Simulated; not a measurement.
Here is the system:

Al$_{2}$O$_{3}$:
Space group R-3c, hexagonal axes (No. 167); a = b = 4.809 Å, c = 13.125 Å, α = β = 90.00°, γ = 120.00°

```tsv
atom	site	symmetry	x	y	z
Al	12c	3.	0.0000	0.0000	0.1479
O	18e	.2	0.3062	0.3062	0.7500
```
(The calculation used a cell of 10 atoms; values per cell refer to that cell.)

This is the PBE-relaxed structure.

Q: All from PBE (plane waves, PAW), unless another level is named. Estimate the band gap.

A: 5.85 eV (direct).

Q: Predict the formation energy from the elements (no fitted shifts).

A: -2.96 eV/atom.

Q: What about the valence-band maximum?

A: at Γ.

Symmetry was held in the PBE relaxation. The references are the lowest solids computed at this level, not always the standard phases (solids in place of the gases).

Potentials: the later of the program's two PAW sets.
